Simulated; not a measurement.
Mo₂CO₂:
```yaml
crystal:
  lattice:
    - [2.85837, 0.00000, 0.00000]
    - [-1.42918, 2.47542, 0.00000]
    - [0.00000, 0.00000, 37.00000]
  atoms:
    - { symbol: O, position: [0.00000, 0.00000, 0.43031] }
    - { symbol: Mo, position: [0.66667, 0.33333, 0.46288] }
    - { symbol: C, position: [0.00000, 0.00000, 0.50000] }
    - { symbol: Mo, position: [0.33333, 0.66667, 0.53712] }
    - { symbol: O, position: [0.00000, 0.00000, 0.56969] }
```
Free-standing layer in the xy plane with vacuum along z and no interaction between images.

Relaxed with r²SCAN+D4.

Task: All from r²SCAN+D4 (plane waves, PAW), unless another level is named. Give the electronic character.

Result: metallic.

Task: Next, the work function?

Result: 7.57 eV.

Task: Predict the gap with spin–orbit coupling.

Result: none.

Space group P-3m1 (M2XT2 MXene (hcp sites)-type). The layer was typed in or built on a layer type; whether it exists free-standing was not checked. The cell was relaxed with r²SCAN+D4 under the symmetry of its start; whether a distortion lowers the energy is not shown. No spin polarisation was allowed. No Hubbard U is applied. Scalar-relativistic: spin–orbit coupling is off unless named, which matters more the heavier the elements.

Potentials: the later of the program's two PAW sets.
